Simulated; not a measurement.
A plane-wave DFT run (scalar-relativistic PAW potentials unless the input names others): input and command.

```yaml
crystal:
  lattice:
    - [3.60919103, 0.0, 0.0]
    - [0.0, -3.53695885, 0.0]
    - [0.0, 0.0, -3.60919103]
  atoms:
    - { symbol: Mn, position: [0.0, 1.0, 1.0], spin: 2.14 }
    - { symbol: Zr, position: [0.5, 0.5, 1.0] }
    - { symbol: Mn, position: [0.5, 1.0, 0.5], spin: 2.14 }
    - { symbol: Zr, position: [0.0, 0.5, 0.5] }
    - { symbol: C, position: [0.5, 0.0, 0.0], spin: -0.085 }
    - { symbol: C, position: [0.0, 0.5, 0.0], spin: -0.085 }
    - { symbol: C, position: [0.0, 0.0, 0.5], spin: -0.085 }
    - { symbol: C, position: [0.5, 0.5, 0.5], spin: -0.085 }
basis:
  ecutwfc: 420
kpoints:
  mp_grid: { grid: [8, 8, 8] }
hamiltonian:
  xc: pbe
scf:
  occupations: { method: gaussian, width: 0.1 }
  max_iter: 60
output:
  forces: true
  eigenvalues: true
  stress: true
magnetization:
  spin_polarized: true
```

```bash
dft run input.yaml --threads 1 --pin off --max-ram 2560MiB --backend cpu --events-out ev --progress --plain --runs-dir out
```

Abridged log:
```
Basis set: ecut = 420 eV, 907 PW (Γ), exchange–correlation on 50×48×50 points (8 copies of the dense FFT grid, shifted against one another)
Bands: 46, of which v1, the nominal top of the filled ones, is band 35 counted from 1 (34 counted from 0)
Symmetry: 32 space group operations
k-points: 75 of 512
SCF iter   1: F=—  HF=-17083.777870 eV  |F-HF|=—  |Δ(HF+E_count)|=         —  Δρ=2.74e-1 (↑2.74e-1 ↓6.69e-2) dr2=4.48e1  dr2_m=8.20e0  M=0.204 μB ∫|m|=0.579 μB  β_m=0.30  ethr=3.10e-3  ⟨swp⟩=6.1  Hψ=27819  notcnv=0  defer=23
Mixer restart at iter 1: flushing history
spin=Collinear: Kerker preconditioning applied to the charge; magnetization (m = ρ↑ − ρ↓) channel mixes plain (no charge-response kernel on spin).
SCF iter   2: F=—  HF=-17096.139901 eV  |F-HF|=—  |Δ(HF+E_count)|=    1.24e1  Δρ=1.21e-1 (↑1.21e-1 ↓6.84e-2) dr2=7.71e0  dr2_m=2.75e0  M=0.704 μB ∫|m|=0.864 μB  β_m=0.41  ethr=3.10e-3  ⟨swp⟩=4.1  Hψ=16272  notcnv=0  defer=684
SCF iter   3: F=—  HF=-17120.436053 eV  |F-HF|=—  |Δ(HF+E_count)|=    2.43e1  Δρ=3.81e-2 (↑3.48e-2 ↓3.81e-2) dr2=1.44e0  dr2_m=9.72e-2  M=1.434 μB ∫|m|=1.544 μB  β_m=0.58  ethr=3.10e-3  ⟨swp⟩=3.1  Hψ=12235  notcnv=0  defer=624
SCF iter   4: F=—  HF=-17129.404180 eV  |F-HF|=—  |Δ(HF+E_count)|=    8.97e0  Δρ=2.38e-2 (↑2.37e-2 ↓2.38e-2) dr2=9.23e-1  dr2_m=2.30e-2  M=1.635 μB ∫|m|=1.696 μB  β_m=0.75  ethr=2.06e-3  ⟨swp⟩=3.0  Hψ=11992  notcnv=0  defer=634
SCF iter   5: F=—  HF=-17130.781280 eV  |F-HF|=—  |Δ(HF+E_count)|=    1.38e0  Δρ=1.29e-2 (↑6.16e-3 ↓1.29e-2) dr2=2.49e-1  dr2_m=6.86e-3  M=1.639 μB ∫|m|=1.681 μB  β_m=0.87  ethr=1.32e-3  ⟨swp⟩=3.0  Hψ=11688  notcnv=0  defer=657
SCF iter   6: F=—  HF=-17130.756325 eV  |F-HF|=—  |Δ(HF+E_count)|=   2.50e-2  Δρ=4.55e-3 (↑4.55e-3 ↓2.12e-3) dr2=1.05e-2  dr2_m=1.24e-3  M=1.608 μB ∫|m|=1.647 μB  β_m=0.94  ethr=3.55e-4  ⟨swp⟩=2.3  Hψ=9876  notcnv=0  defer=649
SCF iter   7: F=—  HF=-17130.757925 eV  |F-HF|=—  |Δ(HF+E_count)|=   1.60e-3  Δρ=9.53e-4 (↑9.53e-4 ↓6.71e-4) dr2=1.60e-3  dr2_m=1.97e-5  M=1.609 μB ∫|m|=1.647 μB  β_m=0.96  ethr=1.50e-5  ⟨swp⟩=2.0  Hψ=11114  notcnv=0  defer=651
SCF iter   8: F=—  HF=-17130.758264 eV  |F-HF|=—  |Δ(HF+E_count)|=   3.39e-4  Δρ=3.16e-4 (↑3.16e-4 ↓1.59e-4) dr2=1.02e-4  dr2_m=8.96e-6  M=1.610 μB ∫|m|=1.648 μB  β_m=0.98  ethr=2.29e-6  ⟨swp⟩=2.1  Hψ=8941  notcnv=0  defer=651
SCF iter   9: F=—  HF=-17130.758296 eV  |F-HF|=—  |Δ(HF+E_count)|=   3.27e-5  Δρ=9.54e-5 (↑9.24e-5 ↓9.54e-5) dr2=5.76e-6  dr2_m=2.63e-6  M=1.610 μB ∫|m|=1.648 μB  β_m=0.99  ethr=1.45e-7  ⟨swp⟩=2.0  Hψ=9671  notcnv=0  defer=652
SCF iter  10: F=—  HF=-17130.758451 eV  |F-HF|=—  |Δ(HF+E_count)|=   1.55e-4  Δρ=4.66e-5 (↑4.66e-5 ↓2.43e-5) dr2=7.32e-7  dr2_m=4.34e-7  M=1.609 μB ∫|m|=1.647 μB  β_m=0.99  ethr=8.23e-9  ⟨swp⟩=2.0  Hψ=10424  notcnv=0  defer=652
SCF iter  11: F=—  HF=-17130.758451 eV  |F-HF|=—  |Δ(HF+E_count)|=   3.38e-8  Δρ=1.26e-5 (↑7.64e-6 ↓1.26e-5) dr2=1.44e-7  dr2_m=7.68e-9  M=1.609 μB ∫|m|=1.647 μB  β_m=1.00  ethr=1.05e-9  ⟨swp⟩=2.0  Hψ=9946  notcnv=0  defer=652
SCF iter  12: F=—  HF=-17130.758451 eV  |F-HF|=—  |Δ(HF+E_count)|=   2.61e-8  Δρ=4.26e-6 (↑4.26e-6 ↓2.03e-6) dr2=2.19e-8  dr2_m=1.79e-9  M=1.609 μB ∫|m|=1.647 μB  β_m=1.00  ethr=2.05e-10  ⟨swp⟩=2.0  Hψ=9714  notcnv=0  defer=652
SCF iter  13: F=-17130.758451 eV  HF=-17130.758451 eV  |F-HF|=1.04e-8  |Δ(HF+E_count)|=   1.32e-9  Δρ=2.56e-6 (↑2.56e-6 ↓2.28e-6) dr2=1.11e-8  dr2_m=3.52e-11  M=1.609 μB ∫|m|=1.647 μB  ethr=3.13e-11  ⟨swp⟩=9.4  Hψ=28893  notcnv=0
SCF 1 converged in 13 iterations: F = -17130.758451 eV  dr2 = 1.11e-8
SCF converged after 13 iterations
Magnetization: 1.6092 μB (35.8046 up, 34.1954 down)
Absolute magnetization: 1.6487 μB (∫|ρ↑−ρ↓|, with the PAW one-centre terms)
Spin contamination: 0.0192 ħ² per cell (⟨S²⟩ above its minimum at these occupations)
Per-site moments (μB) at R_I (Å): [(0.65625357, 0.72949776), (0.00832091, 0.72949776), (0.65625357, 0.72949776), (0.00832091, 0.72949776), (0.01027122, 0.72949776), (0.00611700, 0.72949776), (0.01027122, 0.72949776), (0.00611700, 0.72949776)]
Free energy (F): -17130.758451 eV
Harris-Foulkes:  -17130.758451 eV  (|F-HF|=1.04e-8)
Internal energy: -17130.741903 eV  (E = F + TS)
E sigma→0 (E₀):  -17130.750177 eV
Entropy (-TS):   -0.016549 eV (-2.069 meV/atom)
Fermi energy:    32.193254 eV
--- Forces (eV/Å), atoms counted from 1 ---
  atom   1  Mn     0.00000000     0.00000000     0.00000000
  atom   2  Zr     0.00000000     0.00000000     0.00000000
  atom   3  Mn     0.00000000     0.00000000     0.00000000
  atom   4  Zr     0.00000000     0.00000000     0.00000000
  atom   5  C      0.00000000     0.00000000     0.00000000
  atom   6  C      0.00000000     0.00000000     0.00000000
  atom   7  C      0.00000000     0.00000000     0.00000000
  atom   8  C      0.00000000     0.00000000     0.00000000
--- Stress (GPa, compression-positive) ---
      502.928235       0.000000       0.000000
        0.000000     487.932100       0.000000
        0.000000       0.000000     502.928235
  P = ⅓ Tr σ = 497.9295 GPa (4979.295 kbar)
```

Problem. The run was meant for a cell not far from equilibrium. What should be changed?

Solution. The fault is a lattice far too small (lattice vectors times 0.800). Setting it back cures it. The run converged all the same, with an energy at zero smearing 4.8 eV/atom above the reference's, pressure 497.93 GPa, largest force 0.000 eV/Å, no gap on the mesh, so convergence alone doesn't show that an input is right. A reference run of the cell with lattice vectors 4.5115 0.0000 0.0000; 0.0000 -4.4212 0.0000; 0.0000 0.0000 -4.5115 Å and the atoms in their places converged, and the end of its own relaxation has pressure 0.00 GPa, largest force 0.000 eV/Å, no gap on the mesh.

It took 44 s on 1 thread of Arm Neoverse V1 (shared host), peak memory 0.56 GiB.